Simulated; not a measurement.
ZrO2:
```
ZrO2
1.0
    5.57672     0.00000     0.00000
    0.00000     3.34961     0.00000
    0.00000     0.00000     6.49821
Zr O
4 8
Direct
  0.75216   0.25000   0.10854
  0.24784   0.75000   0.89146
  0.74784   0.75000   0.60854
  0.25216   0.25000   0.39146
  0.97672   0.75000   0.33992
  0.02328   0.25000   0.66008
  0.52328   0.25000   0.83992
  0.47672   0.75000   0.16008
  0.86057   0.75000   0.92418
  0.13943   0.25000   0.07582
  0.63943   0.25000   0.42418
  0.36057   0.75000   0.57582
```

Relaxed with r²SCAN. Special points in fractions of this cell's reciprocal vectors: Γ (0.000, 0.000, 0.000); X (0.500, 0.000, 0.000); S (0.500, 0.500, 0.000); Y (0.000, 0.500, 0.000); Z (0.000, 0.000, 0.500); U (0.500, 0.000, 0.500); R (0.500, 0.500, 0.500); T (0.000, 0.500, 0.500).

Problem. List the band energies nearest the valence-band maximum at these points for r²SCAN in a plane-wave PAW code.

Solution. In eV from the valence-band maximum; about four levels below and three above (degenerate sets whole), none deeper than 8.9 eV; points with the same levels are listed once.

```csv
k,below,above
Γ,-0.89 -0.32 -0.04 0.00,3.45 4.41 4.43
X,-0.86 -0.86 -0.38 -0.38,4.23 4.23 5.18 5.18
S,-0.78 -0.78 -0.78 -0.78,5.50 5.50 5.50 5.50
Y,-0.81 -0.81 -0.77 -0.77,5.03 5.03 5.75 5.75
Z,-0.59 -0.59 -0.40 -0.40,4.25 4.25 4.93 4.93
U,-0.86 -0.86 -0.47 -0.47,4.94 4.94 5.02 5.02
R,-0.81 -0.81 -0.81 -0.81,5.67 5.67 5.67 5.67
T,-0.98 -0.98 -0.91 -0.91,4.98 4.98 5.94 5.94
```

Space group Pnma. The workflow started from a Materials Project entry (that database holds measured and hypothetical structures alike); the Crystallography Open Database copy checked does not list it. It is not the phase usual at ambient conditions (space group No. 14). Symmetry was held in the r²SCAN relaxation; its stability against distortions is not shown here. No spin polarisation was allowed. Scalar-relativistic: spin–orbit coupling is off unless named, which matters more the heavier the elements.

Potentials: the later of the program's two PAW sets.
